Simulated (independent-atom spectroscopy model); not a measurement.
## Data sheet for Ti₂P from an independent-atom model

Density 4.767 g/cm³ (from a DFT-relaxed cell); formula mass 127 g/mol; mass fractions Ti 75.6 %, P 24.4 %.

**Core-loss edges.** Calculated core-loss signals from Born partial cross sections, each subshell integrated from its own tabulated edge; fine structure, white lines and giant resonances are missing. The tabulated P 2p energy lies about 5 eV above that of elemental phosphorus, near the values of phosphates. Listed are K, p, d and f edges from 35 to 3200 eV; where a pair is split by more than 0.35 of the window only the lower edge is given, and overlap of windows is ignored.

Conditions: 200 keV beam, collection semi-angle 10 mrad, window 50 eV.

| edge (eV) | assignment | relative intensity | cross section (b) |
| --- | --- | --- | --- |
| 135 | P L2,3 | 100.0 | 38000 |
| 454 | Ti L2,3 | 18.9 | 3590 |
| 2146 | P K | 0.046 | 17.4 |

**Photoelectron survey.** Peak areas are calculated for a homogeneous solid (computed cross sections, dipole angular factors, TPP-2M paths, tabulated binding energies of the elements, no chemical shifts). The TPP-2M gap parameter is set to 0, which shortens the paths if the solid is an insulator. The tabulated P 2p energy lies about 5 eV above that of elemental phosphorus, near the values of phosphates. Listed are full shells bound by more than 14 eV, with kinetic energy above 150 eV and area above 1 % of the strongest (a doublet is listed only if both partners pass the cuts on binding and kinetic energy, and then whole if its stronger partner passes 1 %); Auger lines and the 2s levels of N, O and F are left out, and shallow levels are bands in real solids.

Conditions: photon energy 1253.6 eV, 54.7° between source and analyser.

```tsv
binding energy (eV)	assignment	relative intensity
16.2	P 3s	1.3
32.6	Ti 3p	21.2
58.7	Ti 3s	10.9
135.3	P 2p3/2	10.5
136.2	P 2p1/2	5.4
189.3	P 2s	12.9
453.8	Ti 2p3/2	100.0
460.2	Ti 2p1/2	51.2
560.9	Ti 2s	48.9
```

**X-ray fluorescence.** Simulated primary fluorescence of a thick homogeneous sample (Sherman equation, xraylib cascade cross sections); no secondary enhancement or detector response. Only a fixed set of main lines is modelled (Kα, Kβ; from Sc Lℓ, Lη, Lα, Lβ1-4,6,15, Lγ1-3; from Gd Mα and Mβ, which are rough), and Siegbahn partners within 80 eV are merged at their weighted mean. Lines under 1 keV or 0.3 % are left out.

Conditions: 17.479 keV photons, incidence 30°, take-off 60° from the surface.

```csv
energy (keV),assignment,relative intensity,depth (μm)
2.010,"P Kα1,2",0.84,2.2
4.509,"Ti Kα1,2",100.0,8.7
4.932,"Ti Kβ1,3",15.9,11
```

The depth is the 1/e sampling depth of each line in this geometry.

**X-ray optical constants.** With n = 1 − δ + iβ, δ and β are computed by summing Henke factors over the formula unit; they are rough near edges. The attenuation length counts photoabsorption alone, and no critical angle is given where β exceeds 0.3 δ.

```
hν (eV)          δ          β  attenuation length (μm)  critical angle (°)
  91.84  4.484e-02  1.250e-02                   0.0860                17.2
    179  1.288e-02  7.834e-03                   0.0704                   –
    277  6.831e-03  2.815e-03                    0.127                   –
    401  2.875e-03  9.322e-04                    0.264                   –
  524.9  2.153e-03  1.728e-03                    0.109                   –
 1253.6  5.690e-04  1.033e-04                    0.762                1.93
 2984.3  9.995e-05  8.457e-06                     3.91               0.810
   3160  8.910e-05  6.856e-06                     4.55               0.765
 9251.7  1.094e-05  5.952e-07                     17.9               0.268
   9560  1.025e-05  5.256e-07                     19.6               0.259
```

The total electron density is 1.34 per Å³.
